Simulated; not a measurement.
Nb₃Cl₈ in space group P-3m1 (No. 164; Pearson symbol hP22) at seven volumes, r²SCAN+D4 (plane waves, PAW), shape and atoms relaxed at each. One row is withheld.

```
V (Å³/atom)  P (GPa)
-----------  -------
20.307          3.58
20.976          2.01
21.646          0.83
22.315          0.00
22.985             ?
23.654         -0.83
24.324         -0.95
```

Task: Fit the shown pressures and predict the withheld one.

Result: Third-order Birch–Murnaghan: P = (3/2)B₀(x^(7/2) − x^(5/2))[1 + (3/4)(B′ − 4)(x − 1)] with x = (V₀/V)^(2/3). Least squares on the six rows gives V₀ = 22.335 Å³/atom, B₀ = 21.54 GPa, B′ = 13.13. At V = 22.985, x = 0.9811 and P = -0.51 GPa. The run itself gave -0.53 GPa.

The workflow started from a Materials Project entry (that database holds measured and hypothetical structures alike); the Crystallography Open Database copy checked does not list it. Its standing as an ambient phase is unchecked. Symmetry was held in the r²SCAN+D4 relaxation; whether a distortion lowers the energy is not shown. The run is not spin-polarised.

Potentials: the earlier of the program's two PAW sets. The files were generated under PBE; for other functionals the program regenerates the frozen cores, and for LDA and PBEsol the local potential too.
